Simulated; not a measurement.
# FrI in the zincblende structure

Method: PBE, scalar-relativistic; no spin polarisation; PAW, 600 eV, Γ-centred 8×8×8 mesh, 0.05 eV Gaussian smearing. The datasets are the program's generated set soft_2.

```xyz
2
Lattice="0.0000 4.4518 4.4518 4.4518 0.0000 4.4518 4.4518 4.4518 0.0000" Properties=species:S:1:pos:R:3 pbc="T T T"
Fr    0.0000    0.0000    0.0000
I     2.2259    2.2259    2.2259
```

The structure was built from a prototype; whether the compound forms in it isn't claimed.

The cell is relaxed to zero pressure at this level.

Elastic constants come from the stress of slightly strained cells with relaxed atoms, in GPa, Voigt order xx, yy, zz, yz, xz, xy in the Cartesian frame of the vectors above.

```
5.58 5.17 5.17 0.00 0.00 0.00
5.17 5.58 5.17 0.00 0.00 0.00
5.17 5.17 5.58 0.00 0.00 0.00
0.00 0.00 0.00 1.01 0.00 0.00
0.00 0.00 0.00 0.00 1.01 0.00
0.00 0.00 0.00 0.00 0.00 1.01
```

Problem. Work out the Voigt, Reuss and Hill moduli.

Solution. Voigt: K = (C11 + C22 + C33 + 2(C12 + C13 + C23))/9 = 5.3 GPa, G = (C11 + C22 + C33 − C12 − C13 − C23 + 3(C44 + C55 + C66))/15 = 0.7 GPa. Reuss, from the compliances S = C⁻¹: K = 5.3 GPa, G = 0.4 GPa. Hill means: K = 5.3 GPa, G = 0.5 GPa.

Problem. And Young's modulus, Poisson's ratio, Pugh's ratio and the anisotropy?

Solution. E = 9KG/(3K + G) = 1.6 GPa, ν = (3K − 2G)/(6K + 2G) = 0.45, K/G = 9.82 (over the 1.75 that Pugh's rule, made for metals, takes as the line between brittle and ductile), universal anisotropy index 5G_V/G_R + K_V/K_R − 6 = 3.8. The eigenvalues of C are 0.4, 0.4, 1.0, 1.0, 1.0, 15.9 GPa, all positive.

Problem. What sound velocities and Debye temperature follow for a polycrystal?

Solution. With a density of 3.293 g/cm³ (mean mass 175.0 u, 88.23 Å³/atom), K = 5.31 and G = 0.54 GPa from the unrounded constants, v_l = √((K + 4G/3)/ρ) = 1350 m/s and v_t = √(G/ρ) = 410 m/s. The mean [(1/v_l³ + 2/v_t³)/3]^(−1/3) is 460 m/s, and θ_D = (ħ/k_B)(6π²/V)^(1/3) v_m ≈ 31 K, with V the volume an atom. This is the low-temperature, elastic estimate.

The equation of state, an independent route, gives B0 = 5.3 GPa, against 5.3 GPa here.

No spin–orbit coupling, a notable omission for heavy elements.

Wall times with 2 atoms in the input, where recorded: PBE single point (8 runs), 12 to 89 s each; PBE elastic-constant run, 5.3 min. They ran on 2 threads (processor not recorded). This isn't a like-for-like benchmark. The program was a development build.
